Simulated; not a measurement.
## SiGe$_{4}$ in the program, settings compared

The command:

```bash
dft run input.yaml --threads 1 --pin off --max-ram 2560MiB --backend cpu --events-out ev --progress --plain --runs-dir out
```

input.yaml:

```yaml
crystal:
  lattice:
    - [-3.082204, 3.082204, 3.082204]
    - [3.082204, -3.082204, 3.082204]
    - [3.082204, 3.082204, -3.082204]
  atoms:
    - { symbol: Si, position: [0.0, 0.0, 0.0] }
    - { symbol: Ge, position: [0.344, 0.344, 0.344] }
    - { symbol: Ge, position: [0.656, 0.0, 0.0] }
    - { symbol: Ge, position: [0.0, 0.0, 0.656] }
    - { symbol: Ge, position: [0.0, 0.656, 0.0] }
  symmetry: { tolerance: 0.0003 }
kpoints:
  mp_grid: { grid: [4, 4, 4], shift: [0, 0, 0] }
magnetization:
  spin_polarized: false
scf:
  occupations: { method: fermi_dirac, width: 0.0965 }
hamiltonian:
  pseudopotentials: { kind: paw }
  xc: pbe
basis:
  ecutwfc: 420
output:
  forces: true
  stress: true
  eigenvalues: true
relax:
  max_steps: 40
  cell: {}
```

Origin of the cell: a known structure type with other elements, at an estimated volume, so it need not be a known compound.

Output of this run (shortened):

```
Pseudopotentials: kind: paw
Pseudopotential: Si, paw, valence charge 4, recommended cutoff 420 eV (normal), Si.paw
Pseudopotential: Ge, paw, valence charge 14, recommended cutoff 420 eV (normal), Ge.paw
Functional definition: PBE
  exchange = pbe_x(kappa = kappa, mu = beta*pi^2/3)
  correlation = pbe_c(beta = beta)
Crystal: 5 atoms, lattice volume = 117.124 Å³
Basis set: ecut = 420 eV, 2315 PW (Γ), exchange–correlation on 72×72×72 points (8 copies of the dense FFT grid, shifted against one another)
Bands: 36, of which v1, the nominal top of the filled ones, is band 30 counted from 1 (29 counted from 0)
Symmetry: 24 space group operations
Space group: I-43m (ITA 217), of the structure as read, at distance tolerance 1.5e-3 Å
k-points: 8 of 64 (time reversal used)
[… 4 lines left out …]
Initial density: superposition of atomic densities (neutral atoms: chi_scale 0, normalization atom), corrected by the library's trained network
Functional: x = pbe(κ = 0.804, μ = 0.219515), c = pbe(β = 0.066725)
SCF iter   1: F=—  HF=-17800.627989 eV  Δρ=5.16e-3  dr2=4.00e-2
SCF iter   2: F=—  HF=-17800.621746 eV  Δρ=2.55e-3  dr2=8.70e-3
SCF iter   3: F=—  HF=-17800.621062 eV  Δρ=5.28e-4  dr2=3.61e-4
SCF iter   4: F=—  HF=-17800.621239 eV  Δρ=1.89e-4  dr2=1.02e-4
SCF iter   5: F=—  HF=-17800.621213 eV  Δρ=7.26e-5  dr2=1.01e-5
SCF iter   6: F=—  HF=-17800.621256 eV  Δρ=3.81e-5  dr2=2.05e-6
SCF iter   7: F=—  HF=-17800.621255 eV  Δρ=1.17e-5  dr2=2.79e-7
SCF iter   8: F=-17800.621255 eV  HF=-17800.621255 eV  Δρ=1.97e-6  dr2=9.72e-9
relax step   1: F+E_penalty+E_count = -17800.621255 eV  Δ(F+E_penalty+E_count) = +0.000e0 eV  max|allowed force component| = 7.970e0 eV/Å  Δτ_max = 0.0000 Å  P = +42.952 GPa  Ω = 117.124 Å³ […]
relax step   2: F+E_penalty+E_count = -17808.808439 eV  Δ(F+E_penalty+E_count) = -8.187e0 eV  max|allowed force component| = 3.268e0 eV/Å  Δτ_max = 0.1949 Å  P = +14.228 GPa  Ω = 122.638 Å³ […]
relax step   3: F+E_penalty+E_count = -17811.523291 eV  Δ(F+E_penalty+E_count) = -2.715e0 eV  max|allowed force component| = 1.743e0 eV/Å  Δτ_max = 0.1942 Å  P = +6.450 GPa  Ω = 113.494 Å³  e […]
relax step   4: F+E_penalty+E_count = -17812.854049 eV  Δ(F+E_penalty+E_count) = -1.331e0 eV  max|allowed force component| = 7.999e-1 eV/Å  Δτ_max = 0.1946 Å  P = +4.536 GPa  Ω = 103.984 Å³ […]
relax step   5: F+E_penalty+E_count = -17813.397141 eV  Δ(F+E_penalty+E_count) = -5.431e-1 eV  max|allowed force component| = 8.786e-2 eV/Å  Δτ_max = 0.2000 Å  P = -0.832 GPa  Ω = 107.971 Å³ […]
relax step   6: F+E_penalty+E_count = -17813.417039 eV  Δ(F+E_penalty+E_count) = -1.990e-2 eV  max|allowed force component| = 2.774e-3 eV/Å  Δτ_max = 0.0477 Å  P = +0.087 GPa  Ω = 106.015 Å³ […]
relax step   7: F+E_penalty+E_count = -17813.417062 eV  Δ(F+E_penalty+E_count) = -2.298e-5 eV  max|allowed force component| = 7.315e-5 eV/Å  Δτ_max = 0.0014 Å  P = -0.001 GPa  Ω = 106.181 Å³ […]
relax step   8: F+E_penalty+E_count = -17813.415385 eV  Δ(F+E_penalty+E_count) = +1.676e-3 eV  max|allowed force component| = 7.348e-5 eV/Å  Δτ_max = 0.0000 Å  P = -0.007 GPa  Ω = 106.181 Å³  stress off target by 6.61e-3 GPa […]
SCF 8 converged in 7 iterations: F = -17813.415385 eV  dr2 = 2.74e-12
basis re-selected at this cell: Δ(F+E_penalty+E_count) = +1.676e-3 eV, ΔP = -0.006 GPa vs the last step (what re-selecting the basis moved, of the pressure what is left beyond the Pulay corre […]
SCF converged after 7 iterations
Free energy (F): -17813.415385 eV
Harris-Foulkes:  -17813.415385 eV  (|F-HF|=7.28e-12)
Internal energy: -17813.319973 eV  (E = F + TS)
E sigma→0 (E₀):  -17813.367679 eV
Entropy (-TS):   -0.095412 eV (-19.082 meV/atom)
Fermi energy:    8.786125 eV
--- Per-component energies (eV) ---
  E_band       = -573.785495
  E_kinetic    = 479.835328
  E_local      = -9571.310341  (includes V_loc(G=0)·N_el)
  E_nonlocal   = 1687.595303
  E_hartree    = 4181.647319
  E_xc         = -356.366410
  E_vxc        = -303.162552  (∫ρ·V_xc dr)
  E_paw        = -8578.842409  (= ΣΔE_a)
  E_vpaw       = -1230.039291  (= ΣTr[D̂ρ^β])
  E_aug_tail   = 0.001407  (compensation charges beyond the density's cutoff)
  E_ewald      = -5655.880170
  E_smearing   = -0.095412  (= −TS)
  Σ components = -17813.415385   (vs F -17813.415385, Δ=0.00e0)
--- Forces (eV/Å), atoms counted from 1 ---
  atom   1  Si     0.000000    -0.000000    -0.000000
  atom   2  Ge     0.000073     0.000073     0.000073
  atom   3  Ge     0.000073    -0.000073    -0.000073
  atom   4  Ge    -0.000073    -0.000073     0.000073
  atom   5  Ge    -0.000073     0.000073    -0.000073
  max |Σ_I F_I| component: 0.0 eV/Å
--- Stress (GPa, compression-positive) ---
       -0.006611       0.000000      -0.000000
       -0.000000      -0.006611      -0.000000
       -0.000000      -0.000000      -0.006611
  P = ⅓ Tr σ = -0.0066 GPa (-0.066 kbar)
--- Relaxed structure (7 steps of the walk, 7 accepted, 1 SCFs on fresh bases) ---
  F+E_penalty+E_count = -17813.415385 eV   max|allowed force component| = 7.348e-5 eV/Å   (the final SCF, on the basis selected at the relaxed cell)
  cell:  # Å, volume = 106.1814 Å³
    - [-2.983066, 2.983066, 2.983066]
    - [2.983066, -2.983066, 2.983066]
    - [2.983066, 2.983066, -2.983066]
  atoms:
    - { symbol: Si, position: [3.151e-18, 6.753e-19, 1.801e-18] }
    - { symbol: Ge, position: [0.499993, 0.499993, 0.499993] }
    - { symbol: Ge, position: [0.500007, 0.0, 0.0] }
    - { symbol: Ge, position: [0.0, 0.0, 0.500007] }
    - { symbol: Ge, position: [0.0, 0.500007, 0.0] }
```

The same input was run again with these changes:

1. `crystal.symmetry` { tolerance: 0.0003 } → { detect: false }; `scf.lower_state_search` default → light
2. `scf.initial_density.chi_scale` default → 0.1
3. `scf.mixing.algorithm` default → msr1; `scf.mixing.beta` default → 0.1; `scf.mixing.ndim` default → 8; typed moments: none
4. `scf.convergence.dr2_threshold` default → 1.0e-11; `scf.algorithm` default → direct_min

```json
{"run": "base", "end": "converged", "SCF iterations": "53", "volume (Å³/atom)": "21.24", "max force component (eV/Å)": "0.000", "moment (μB)": "–", "ΔE(σ→0) (meV/atom)": "0"}
{"run": "1", "end": "converged", "SCF iterations": "98", "volume (Å³/atom)": "20.63", "max force component (eV/Å)": "0.003", "moment (μB)": "–", "ΔE(σ→0) (meV/atom)": "-130.86"}
{"run": "2", "end": "converged", "SCF iterations": "54", "volume (Å³/atom)": "21.24", "max force component (eV/Å)": "0.000", "moment (μB)": "–", "ΔE(σ→0) (meV/atom)": "0.00"}
{"run": "3", "end": "converged", "SCF iterations": "55", "volume (Å³/atom)": "21.24", "max force component (eV/Å)": "0.000", "moment (μB)": "–", "ΔE(σ→0) (meV/atom)": "0.00"}
{"run": "4", "end": "converged", "SCF iterations": "63", "volume (Å³/atom)": "21.24", "max force component (eV/Å)": "0.000", "moment (μB)": "–", "ΔE(σ→0) (meV/atom)": "0.00"}
```

Energies are compared only where functional, datasets, charge and starting cell are the same.

Run 1 relaxed to another structure than the base run, so its differences aren't those of the setting alone.

Caveats of the base run: the given cell is far from equilibrium, with atoms too close or a volume far off; the k mesh is coarse if the cell is a metal; the relaxation held the start's symmetry, so the end may be a saddle point.

Run 1: the program displaced the start to leave a saddle point.

The base run took 15 s on 1 thread of Intel(R) Xeon(R) 6975P-C (Granite Rapids), with other jobs on the host, peak memory 0.4 GiB, from the program's own first density.
